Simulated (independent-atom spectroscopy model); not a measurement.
**Na₄WO₅: electron backscattering and penetration**

Material: Na₄WO₅, density 5.002 g/cm³ (from a DFT-relaxed cell). Monte Carlo simulation with 6000 electron tracks, free-atom Dirac elastic cross sections and the Joy-Luo stopping power; no straggling, secondaries or channelling.

Beam tilt 70° from the normal.

| beam (keV) | backscatter coefficient | mean exit energy / beam energy | depth holding 99 % of tracks (nm) | median deposition depth (nm) | radius holding 90 % of exits (nm) |
| --- | --- | --- | --- | --- | --- |
| 5 | 0.55 | 0.77 | 170 | 37 | 120 |
| 7 | 0.56 | 0.78 | 290 | 66 | 190 |
| 25 | 0.59 | 0.81 | 2300 | 570 | 1400 |

Run: 0.60 s of CPU time on 1 thread of Intel(R) Xeon(R) Processor @ 2.60GHz (shared host), peak memory 0.87 GiB.
